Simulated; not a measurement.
## Heat capacity per volume for small, fast devices

A short materials screen. The energy that a pulse needs to warm a small volume, and the thermal time constant, scale with heat capacity per volume.

The yardstick is Si. A cube of 20 nm edge is warmed by 50 K from 300 K, with the heat capacity held at its 300 K value. All rows have a gap.

Data:

Methods, by column: C_V, highest phonon, zero-point energy, vibrational entropy: r²SCAN, harmonic phonons over the whole zone; volume per atom: r²SCAN, relaxed cell. The D4 dispersion term is added in values of the rows Te, MoS2.

Model: share of the Dulong–Petit value = C_V/24.94; C per volume = C_V/(0.6022 V); energy = C per volume × edge³ × ΔT, with 1 nm³ = 10⁻²¹ cm³.

```
crystal                       C_V at 300 K (J/(K·mol of atoms))  V (Å³/atom)  highest phonon (cm⁻¹)  zero-point energy (meV/atom)  vibrational entropy at 300 K (J/(K·mol of atoms))  share of 3R (%)  C per volume (J/(K·cm³))  energy (fJ)
----------------------------  ---------------------------------  -----------  ---------------------  ----------------------------  -------------------------------------------------  ---------------  ------------------------  -----------
Te (trigonal Se type)                                      24.5        34.90                    157                            16                                               49.8               98                     1.166         0.47
MoS2 (P6₃/mmc)                                             20.8        18.16                    474                            55                                               20.8               83                     1.902         0.76
GaN (zinc blende)                                          17.5        11.37                    734                            78                                               16.1               70                     2.556          1.0
Si (diamond type), reference                               19.7        20.17                    518                            63                                               18.8               79                     1.622         0.65
Ge (diamond type)                                          23.0        22.83                    297                            36                                               31.3               92                     1.673         0.67
CsI (CsCl type)                                            24.8        49.01                     86                             9                                               62.1               99                     0.840         0.34
```

Runs started from generated or typed cells of the structure named: Te; MoS2; GaN; Si; Ge. Of the phases: the Γ and L minima of Ge lie closer than these levels can tell, and the real crystal has its minimum at L. Spin–orbit coupling is left out unless named.

Worked example:

The steps for CsI:

share of 3R: 100 × 24.8/24.94 = 99 %; heat capacity per volume: 24.8/(0.6022 × 49.01) = 0.840 J/(K·cm³); energy: 0.840 × 20³ × 50 × 10⁻⁶ = 0.34 fJ.

Result:

Ranking by heat capacity per volume, lowest first: CsI (0.840 ± 0.031), Te (1.166 ± 0.044), Si (1.622 ± 0.061) ≈ Ge (1.673 ± 0.063), MoS2 (1.902 ± 0.071), GaN (2.556 ± 0.096). The ± follows from allowances picked for this note (C_V 2 %, volume per atom 1 %, 3 % for the model), carried to first order and added in quadrature; ≈ joins neighbours closer than their two ± added in quadrature. 2 of the 5 others clearly beat the reference on this figure.

Share of 3R falls with zero-point energy in these rows (rank correlation −1.00 over 6 rows). The usual reason: stiff, high-frequency modes are frozen out at room temperature. Heat capacity per volume falls with volume per atom in these rows (rank correlation −0.94 over 6 rows). The usual reason: near the classical limit every atom holds 3k_B, so the number of atoms per volume decides.

Caveats:

Constant-volume harmonic values; C_P is higher, by little in stiff crystals and by several percent in soft ones. Where several phases of a formula are at hand, those over 0.1 eV/atom above the lowest were not drawn (by r²SCAN where it compared them, else by the largest value; a layered or molecular lowest phase counts only with a dispersion term); other phases could lie lower still. Rows were sampled with a lean to familiar crystals, related or not, whatever their agreement with measurement; tables with many equal figures were not kept. Limits of the draw: crystals with a gap; no unfamiliar magnets, and cubic perovskites only if shown or known to be stable. As a rule kept out of such tables: 4f compounds, open-shell compounds run without a Hubbard term, cells found unstable in the tests at hand, cells close to a higher symmetry, and runs set to a pressure or over 12 % in volume from the crystal's fullest run.
